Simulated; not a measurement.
**How far is this K₄Cl₃ from the hull?**

Method: DFT PBE, scalar-relativistic, plane waves, PAW. Settings: cutoff 420 eV, Γ-centred meshes spaced at most about 0.3 Å⁻¹, and about 0.25 Å⁻¹ or finer for metals (2π included), Gaussian smearing. No spin polarisation.

The zero of energy is the elements' standard structures at the same level (Cl₂ as a molecule); no fitted shifts are applied.

These are static total energies at zero pressure. No dispersion correction is applied, so the spacing and binding between layers, chains or molecules are poorly described (K4Cl3 P4/mmm). In K4Cl3 P4/mmm an odd number of electrons in the primitive cell allows no gap without spin; a larger cell or a magnetic state could open one. A magnetic state wasn't ruled out in cells without spin, among them K4Cl3 P4/mmm.

The competitors are the elements and 2 reference phases of this chemical system (from databases or known types: KCl, KCl3), relaxed at the same level; other known phases may be missing.

The candidate was reached from: random cell.

```cif
data_structure
_symmetry_space_group_name_H-M 'P 1'
_symmetry_Int_Tables_number 1
_cell_length_a 8.2770
_cell_length_b 8.2770
_cell_length_c 10.6472
_cell_angle_alpha 90.000
_cell_angle_beta 90.000
_cell_angle_gamma 90.000
_cell_volume 729.43
loop_
_atom_site_label
_atom_site_type_symbol
_atom_site_fract_x
_atom_site_fract_y
_atom_site_fract_z
_atom_site_occupancy
K1 K 0.00000 0.50000 0.74798 1
K2 K 0.50000 0.00000 0.74798 1
K3 K 0.00000 0.50000 0.25202 1
K4 K 0.50000 0.00000 0.25202 1
Cl1 Cl 0.50000 0.00000 0.00000 1
Cl2 Cl 0.00000 0.50000 0.00000 1
Cl3 Cl 0.50000 0.50000 0.00000 1
```

The lowest competing mixture at this composition:

```json
{"phase": "K", "space group": "-", "source": "element", "share of atoms": "0.1429", "ΔE_f (eV/atom)": "-0.0013"}
{"phase": "KCl", "space group": "Fm-3m (No. 225)", "source": "COD", "share of atoms": "0.8571", "ΔE_f (eV/atom)": "-1.999"}
```

The lowest database cell of K (-0.0013) lies slightly below the reference, hence the non-zero entry.

Question: What are the hull's energy here, the candidate's formation energy and its margin?

Answer: The hull lies at -1.714 eV/atom, the weighted sum of the last column. The candidate has -0.877 eV/atom, which is 0.84 eV/atom above it. The candidate matches no cell in the subsets of the Crystallography Open Database and the Materials Project at hand. A phase this far over the hull is unlikely to be made.
